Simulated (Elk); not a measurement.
**Run record: ground state of CaPb (P4/mmm)**

Level of theory: LDA, all-electron APW+lo in Elk 11.2.3 with local patches, scalar-relativistic.

The structure is one entry of a database and needn't be the stable phase.

The species files are Elk's own with the sphere radii set to Pb 2.8, Ca 2.4 bohr, and with local orbitals added for empty shells (Ca d).

Launched as:

```sh
OMP_NUM_THREADS=1 elk
```

Input file:

```
tasks
  0

xctype
  3

rgkmax
  7.5

gmaxvr
  14.0

lmaxapw
  9

lmaxo
  7

lmaxi
  2

nrmtscf
  1.5

lradstp
  4

nempty
  5

epspot
  1e-06

epsengy
  0.0001

maxscl
  150

swidth
  0.01

sppath
  './'

avec
  6.73996446032 0.00000000000 0.00000000000
  0.00000000000 6.73996446032 0.00000000000
  0.00000000000 0.00000000000 8.74473011055

atoms
  2
  'Ca.in'
  1
  0.000000000000 0.000000000000 0.000000000000   0.000 0.000 0.000
  'Pb.in'
  1
  0.500000000000 0.500000000000 0.500000000000   0.000 0.000 0.000

ngridk
  8 8 6
```

Output (shortened where marked):

```
| Elk code version 11.2.3 |

All units are atomic (Hartree, Bohr, etc.)

| Ground-state run starting from atomic densities |

Lattice vectors :
   6.739964460       0.000000000       0.000000000
   0.000000000       6.739964460       0.000000000
   0.000000000       0.000000000       8.744730111

Reciprocal lattice vectors :
  0.9322282549       0.000000000       0.000000000
   0.000000000      0.9322282549       0.000000000
   0.000000000       0.000000000      0.7185110607

Unit cell volume      :    397.2479122
Brillouin zone volume :   0.6244216919

Muffin-tin inner radius fraction :   0.1000000000E-01

Nuclei treated as point charges

Species : 1 (Ca)
 parameters loaded from : Ca.in
 name : calcium
 nuclear charge    :   -20.00000000
 electronic charge :    20.00000000
 atomic mass :    73057.72475
 muffin-tin radius :    2.400000000
 number of radial points in muffin-tin :    749
 inner part over the whole radius :   0.9308638055E-02
 number on inner part of muffin-tin    :    529
 approximate nuclear radius :   0.6614485811E-04
 number of mesh points to nuclear radius :    255
 atomic positions (lattice), magnetic fields (Cartesian) :
  1 :   0.00000000  0.00000000  0.00000000    0.00000000  0.00000000  0.00000000

Species : 2 (Pb)
 parameters loaded from : Pb.in
 name : lead
 nuclear charge    :   -82.00000000
 electronic charge :    82.00000000
 atomic mass :    377702.4943
 muffin-tin radius :    2.800000000
 number of radial points in muffin-tin :   1049
 inner part over the whole radius :   0.9991470427E-02
 number on inner part of muffin-tin    :    761
 approximate nuclear radius :   0.1047603524E-03
 number of mesh points to nuclear radius :    412
 atomic positions (lattice), magnetic fields (Cartesian) :
  1 :   0.50000000  0.50000000  0.50000000    0.00000000  0.00000000  0.00000000

Total number of atoms per unit cell :    2
Total muffin-tin volume :    149.8581584
 ratio of muffin-tin to unit cell volume :   0.3772408961

Spin treatment :
[... 71 lines left out ...]
 nuclear-nuclear             :     -1535.8911189326
 electron-nuclear            :     -51558.552223213
 Hartree                     :      6880.7051691967
 Madelung                    :     -27303.282321192
 xc potential                :     -549.83071366200
 exchange                    :     -403.20146233018
 correlation                 :     -10.223650433007
 electron entropic           :    -0.91493402295883E-02
 total energy                :     -21596.528299150

Density of states at Fermi energy :    26.25256125
 (states/Hartree/unit cell)

Estimated indirect band gap :   0.1861653380E-02
 from k-point 40 to k-point 11
Estimated direct band gap   :   0.2401635923E-01
 at k-point 2

Charges :
 core                        :    78.00000000
 valence                     :    24.00000000
 interstitial                :    3.365806171
 muffin-tins (core leakage)
  species : 1 (Ca)
   atom 1                    :    18.20628392     ( -0.7288192521E-06)
  species : 2 (Pb)
   atom 1                    :    80.42790991     (  0.1274067380E-02)
 total in muffin-tins        :    98.63419383
 total calculated charge     :    101.9986795
 total charge                :    102.0000000
 error                       :   0.1320499658E-02

[... loops left out ...]

| Loop number : 15 |

Energies :
 Fermi                       :     0.20056974384103
 sum of occupied eigenvalues :     -13333.771476743
 electron kinetic            :      25033.305232996
 core electron kinetic       :      24857.995068321
 Coulomb                     :     -46216.003049292
 Coulomb potential           :     -37818.204004715
 nuclear-nuclear             :     -1535.8911189326
 electron-nuclear            :     -51565.795333490
 Hartree                     :      6885.6834031304
 Madelung                    :     -27306.901046934
 xc potential                :     -548.87270502347
 exchange                    :     -403.29666316265
 correlation                 :     -10.225964055206
 electron entropic           :    -0.87434151319824E-02
 total energy                :     -21596.229186929

Density of states at Fermi energy :    25.22587501
 (states/Hartree/unit cell)

Estimated indirect band gap :   0.2140118039E-02
 from k-point 1 to k-point 11
Estimated direct band gap   :   0.2859575094E-01
 at k-point 2

Charges :
 core                        :    78.00000000
 valence                     :    24.00000000
 interstitial                :    3.327171032
 muffin-tins (core leakage)
  species : 1 (Ca)
   atom 1                    :    18.17166118     ( -0.7288962962E-06)
  species : 2 (Pb)
   atom 1                    :    80.50116779     (  0.1205513164E-02)
 total in muffin-tins        :    98.67282897
 total calculated charge     :    101.9987497
 total charge                :    102.0000000
 error                       :   0.1250290727E-02

| Self-consistent loop stopped |

Warning : core states of species 2 leak from the muffin-tin :   0.1205513164E-02

Wrote STATE.OUT
```

Self-consistency was reached.

Keep in mind: no spin-orbit coupling on heavy atoms; settings unsound, results are not properties of the crystal.

Time and hardware: 19 s on 1 thread of Arm Neoverse V2, on a shared host, peak memory 0.07 GiB.
